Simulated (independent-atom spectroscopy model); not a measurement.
# X-ray fluorescence of Zr₆Al₇Cu₁₆

Material: Zr₆Al₇Cu₁₆, density 6.978 g/cm³ (from a DFT-relaxed cell). Calculated with the Sherman equation for a thick sample under monochromatic light: primary fluorescence only, ideal detector. Only a fixed set of main lines is modelled (Kα, Kβ; from Sc Lℓ, Lη, Lα, Lβ1-4,6,15, Lγ1-3; from Gd Mα and Mβ, which are rough), and Siegbahn partners within 80 eV are merged at their weighted mean. Lines under 1 keV or 0.3 % are left out.

Conditions: 15 keV photons, incidence 45°, take-off 45° from the surface.

| energy (keV) | assignment | relative intensity | depth (μm) |
| --- | --- | --- | --- |
| 8.041 | Cu Kα1,2 | 100.0 | 7.9 |
| 8.905 | Cu Kβ1,3 | 15.7 | 9.2 |

The depth is the 1/e sampling depth of each line in this geometry.

No peak is listed for Zr, Al: its lines are not excited, lie outside the range or fall under the cut.
